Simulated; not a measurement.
**Al4W and its competing phases**

Theory: DFT PBE, scalar-relativistic, plane waves, PAW. All cells share a 420 eV cutoff and Γ-centred k meshes spaced at most about 0.3 Å⁻¹ (about 0.25 or finer for metals, 2π included). No spin polarisation.

Energies over the elements count from the elements' standard structures at the same level, with no fitted energy shifts.

Temperature and zero-point effects are left out. These runs have no spin–orbit coupling, which can matter for W.

The competitors are the elements and 3 reference phases of this chemical system (from databases or known types: Al2W, Al4W, Al5W), relaxed at the same level; other known phases may be missing.

The candidate was reached from: Hg4Pt type (Im-3m).

```
Al W
1.0
    -2.95939    2.95939    2.95939
     2.95939   -2.95939    2.95939
     2.95939    2.95939   -2.95939
Al W
4 1
Direct
  0.00000 0.00000 0.50000
  0.50000 0.00000 0.00000
  0.00000 0.50000 0.00000
  0.50000 0.50000 0.50000
  0.00000 0.00000 0.00000
```

Problem. Where does it stand against these competitors?

Solution. Not stable. Its formation energy is 0.035 eV/atom. The lowest competing mixture at this composition is this:

```
phase       space group             source  share of atoms  ΔE_f (eV/atom)
    W                 -            element          0.0400           0.000
 Al5W  P6_322 (No. 182)  Materials Project          0.9600          -0.154
```

The mixture lies at -0.148 eV/atom, and the candidate lies 183 meV/atom above it (184 meV/atom from unrounded values). The candidate matches no cell in the subsets of the Crystallography Open Database and the Materials Project at hand. It is metastable at best. Whether it is a true minimum wasn't tested by phonons.
